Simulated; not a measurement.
Input and command of a calculation (plane waves; scalar-relativistic PAW potentials unless the input names others):

```yaml
crystal:
  lattice:
    - [6.3375419799, 0.0, 0.0]
    - [0.0, 6.3375419799, 0.0]
    - [0.0, 0.0, 6.3375419799]
  atoms:
    - { symbol: Rb, position: [0.0, 0.5, 0.5] }
    - { symbol: Rb, position: [0.5, 0.0, 0.5] }
    - { symbol: Rb, position: [0.5, 0.5, 0.0] }
    - { symbol: Al, position: [0.0, 0.0, 0.0] }
basis:
  ecutwfc: 420
kpoints:
  mp_grid: { grid: [8, 8, 8] }
hamiltonian:
  xc: pbe
scf:
  occupations: { method: gaussian, width: 0.1 }
  max_iter: 60
output:
  forces: true
  eigenvalues: true
  stress: true
magnetization:
  spin_polarized: [1, 2]
```

```bash
dft run input.yaml --threads 1 --pin off --max-ram 1331MiB --backend cpu --events-out ev --progress --plain --runs-dir out
```

Q: What will the program do with this input?

A: The program refuses it, because of a value of the wrong type (magnetization.spin_polarized: not typed → [1, 2]). Without that key it is accepted.

Abridged log:
```
Error: YAML parse error: error: line 25 column 19: expected string scalar
  --> <input>:25:19
   |
23 |   stress: true
24 | magnetization:
25 |   spin_polarized: [1, 2]
   |                   ^ expected string scalar
```